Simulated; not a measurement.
C2H:
```
CELL_PARAMETERS angstrom
      2.53079     0.00000     0.00000
     -1.26539     2.19173     0.00000
      0.00000     0.00000    36.00000
ATOMIC_POSITIONS crystal
  C  0.66667 0.33333 0.46483
  C  0.00000 0.00000 0.47834
  C  0.00000 0.00000 0.52166
  C  0.33333 0.66667 0.53517
  H  0.66667 0.33333 0.43403
  H  0.33333 0.66667 0.56597
```
Free-standing layer in the xy plane with vacuum along z and no interaction between images.

In-plane strain on the PBE-relaxed layer, atoms relaxed; plane-wave PAW PBE. Band edges on the k-mesh, from the upper vacuum level. Strained cells keep their symmetry and size, so buckling under compression is not allowed; words on stability below refer to the unstrained layer.

```json
[
 {"strain x / y (%)": "-4 / -4", "ΔE (meV/atom)": "53.3", "tension xx (N/m)": "-25.25", "tension yy (N/m)": "-25.25", "thickness (Å)": "4.77", "VBM (eV)": "-3.66", "CBM (eV)": "-1.25"},
 {"strain x / y (%)": "-2 / -2", "ΔE (meV/atom)": "…", "tension xx (N/m)": "…", "tension yy (N/m)": "…", "thickness (Å)": "…", "VBM (eV)": "…", "CBM (eV)": "…"},
 {"strain x / y (%)": "-1 / 0", "ΔE (meV/atom)": "1.4", "tension xx (N/m)": "-5.00", "tension yy (N/m)": "-0.39", "thickness (Å)": "4.75", "VBM (eV)": "-4.02", "CBM (eV)": "-1.10"},
 {"strain x / y (%)": "0 / 0", "ΔE (meV/atom)": "0.0", "tension xx (N/m)": "0.00", "tension yy (N/m)": "0.00", "thickness (Å)": "4.75", "VBM (eV)": "-4.11", "CBM (eV)": "-1.08"},
 {"strain x / y (%)": "1 / 0", "ΔE (meV/atom)": "…", "tension xx (N/m)": "…", "tension yy (N/m)": "…", "thickness (Å)": "…", "VBM (eV)": "…", "CBM (eV)": "…"},
 {"strain x / y (%)": "2 / 2", "ΔE (meV/atom)": "11.4", "tension xx (N/m)": "9.48", "tension yy (N/m)": "9.48", "thickness (Å)": "4.74", "VBM (eV)": "-4.27", "CBM (eV)": "-1.00"},
 {"strain x / y (%)": "4 / 4", "ΔE (meV/atom)": "43.5", "tension xx (N/m)": "17.22", "tension yy (N/m)": "17.22", "thickness (Å)": "4.73", "VBM (eV)": "-4.40", "CBM (eV)": "-0.93"}
]
```

Problem. Complete the blanks.

Solution. 
- -2 / -2, ΔE (meV/atom): 12.7
- -2 / -2, tension xx (N/m): -11.48
- -2 / -2, tension yy (N/m): -11.48
- -2 / -2, thickness (Å): 4.76
- -2 / -2, VBM (eV): -3.91
- -2 / -2, CBM (eV): -1.16
- 1 / 0, ΔE (meV/atom): 1.4
- 1 / 0, tension xx (N/m): 4.68
- 1 / 0, tension yy (N/m): 0.37
- 1 / 0, thickness (Å): 4.75
- 1 / 0, VBM (eV): -4.12
- 1 / 0, CBM (eV): -1.06

Space group P-3m1 (diamond (111) sheet of 2 bilayers). The layer was typed in or built on a layer type; whether it exists free-standing was not checked. Symmetry was held in the PBE relaxation; its stability against distortions is not shown here.

Potentials: the later of the program's two PAW sets.

Edges and masses are those of Kohn–Sham bands, whose gap is no quasiparticle gap.
